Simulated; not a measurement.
A starting guess for Ce:

```xyz
1
Lattice="0.0000 2.5800 2.5800 2.5800 0.0000 2.5800 2.5800 2.5800 0.0000" Properties=species:S:1:pos:R:3 pbc="T T T"
Ce     0.0000     0.0000     0.0000
```
Starting moments (μB, in the order of the atoms Ce): 1.0.

Question: What pressure does PBEsol in a plane-wave PAW code find here?

Answer: -8.0 GPa.

Question: Cell and atoms are relaxed under the start's symmetry. What changes?

Answer: The volume shrinks by 29.9 % and the energy changes by -369 meV/atom; space group Fm-3m. Structure at the end of this first relaxation, on an 11×11×11 k-mesh:
```xyz
1
Lattice="0.0000 2.2919 2.2919 2.2919 0.0000 2.2919 2.2919 2.2919 0.0000" Properties=species:S:1:pos:R:3 pbc="T T T"
Ce     0.0000     0.0000     0.0000
```

The cell was relaxed with PBEsol under the symmetry of its start. The workflow began spin-polarised and lost its moments, so the end structure is non-magnetic, like the collapsed α phase of cerium and unlike γ-Ce with its localised 4f electron. Whether a magnetic state lies lower was not tested. The 4f shell is in the valence. No Hubbard U is applied. Spin–orbit coupling is left out wherever it is not named.

Potentials: the later of the program's two PAW sets.
